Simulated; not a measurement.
Values for one crystal, relaxed and computed with plane-wave PAW PBEsol; other levels are named.

```yaml
volume_per_atom: 19.48 Å³
electronic_character: metallic (no gap)
Gap with spin–orbit coupling: none (metallic)
Bulk modulus (Birch–Murnaghan fit): 135 GPa
Elastic constants (relaxed ions, GPa): C11 = 292, C12 = 56.4, C44 = -12.4
Formation energy from the elements (no fitted shifts): 1.19 eV/atom
zone_centre_stability: no imaginary mode at Γ
```

### Question
Which compound is it?
A) NbAg, rock salt
B) ZrTa, rock salt
C) MoRu, rock salt
D) AgW, CsCl type

### Answer
A, NbAg, rock salt

Space group Fm-3m (rock salt). The start of the workflow was typed in or built on a structure type; neither database checked (COD, Materials Project) lists it. Its standing as an ambient phase is unchecked. Symmetry was held in the PBEsol relaxation. At this level the phase is mechanically unstable. The run is not spin-polarised. Its formation energy is positive at this level, so the cell may be metastable or incomplete. As this level gives no gap, shear constants depend on the k-mesh and smearing (Fermi–Dirac, 0.1 eV here). The references are the lowest solids computed at this level, not always the standard phases. Scalar-relativistic: spin–orbit coupling is off unless named, which matters more the heavier the elements.

Potentials: the earlier of the program's two PAW sets. The files were generated under PBE; for other functionals the program regenerates the frozen cores, and for LDA and PBEsol the local potential too.
